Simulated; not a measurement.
ZnS (zinc blende, space group No. 216), a = 5.3564 Å, b = 5.3564 Å, c = 5.3564 Å, α = 90.00°, β = 90.00°, γ = 90.00°; the cell used has 2 atoms.

Relaxed with PBEsol.

Problem. Give the optical modes at the zone centre with their infrared activity from DFPT, PBEsol (plane waves, PAW).

Solution. Transverse frequencies, without the LO–TO term; a row sums one degenerate level.

| ω (cm⁻¹) | degeneracy | IR ((D/Å)²/amu) | activity | symmetry |
|---|---|---|---|---|
| 279 | 3 | 12.14 | IR | T2 |

Problem. How high does the top mode go among those that the LO–TO term moves?

Solution. 338 cm⁻¹ for q along x.

Space group F-43m (zinc blende). Symmetry was held in the PBEsol relaxation; phonons on a q-mesh show no instability.

Potentials: the earlier of the program's two PAW sets. The files were generated under PBE; for other functionals the program regenerates the frozen cores, and for LDA and PBEsol the local potential too.
